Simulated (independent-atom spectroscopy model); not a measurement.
BaThO₃: X-ray fluorescence

Material: BaThO₃, density 7.708 g/cm³ (from a cell in the Crystallography Open Database). Simulated primary fluorescence of a thick homogeneous sample (Sherman equation, xraylib cascade cross sections); no secondary enhancement or detector response. Only a fixed set of main lines is modelled (Kα, Kβ; from Sc Lℓ, Lη, Lα, Lβ1-4,6,15, Lγ1-3; from Gd Mα and Mβ, which are rough), and Siegbahn partners within 80 eV are merged at their weighted mean. Lines under 1 keV or 0.3 % are left out.

Conditions: 17.479 keV photons, incidence 90°, take-off 30° from the surface.

| energy (keV) | assignment | relative intensity | depth (μm) |
| --- | --- | --- | --- |
| 2.996 | Th Mα1,2 | 2.7 | 0.87 |
| 3.147 | Th Mβ | 1.2 | 0.97 |
| 4.465 | Ba Lα1,2 | 0.72 | 0.85 |
| 4.827 | Ba Lβ1 | 0.51 | 1.0 |
| 11.118 | Th Lℓ | 5.0 | 4.3 |
| 12.809 | Th Lα2 | 11.1 | 5.6 |
| 12.968 | Th Lα1 | 100.0 | 5.7 |
| 14.970 | Th Lβ6 | 2.2 | 7.3 |
| 15.619 | Th Lβ2,15 | 31.2 | 7.8 |

The depth is the 1/e sampling depth of each line in this geometry.

Q: How do the shares of the listed intensity compare with the atomic fractions?

A: Th: 99.2 % of the intensity, 20.0 % of the atoms; Ba: 0.8 % of the intensity, 20.0 % of the atoms. Excitation, fluorescence yield and absorption in the matrix differ from line to line. No peak is listed for O (not excited, outside the range or under the cut).
